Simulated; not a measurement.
Each is relaxed and computed with plane-wave PAW PBE. Which is the only metal?
(A) MgS, rock salt
(B) BP, rock salt
(C) BN, P6_222 (B on 3d, N on 3c)
(D) KI, rock salt

B, BP, rock salt. BP: metal; BN: gap 3.69 eV (indirect); MgS: gap 2.76 eV (indirect); KI: gap 3.86 eV (direct). Constructed cells (a structure type filled with these elements, in neither database checked): BN, P6_222 (B on 3d, N on 3c). Typed or built starts, not in the databases checked: BP, rock salt. Not the usual ambient phase: BP, rock salt; BN, P6_222 (B on 3d, N on 3c). All cells were relaxed under the symmetry of their starts (and spin orders); stability against distortions was not tested throughout. Scalar-relativistic: spin–orbit coupling is off unless named, which matters more the heavier the elements.

Potentials: the later of the program's two PAW sets.
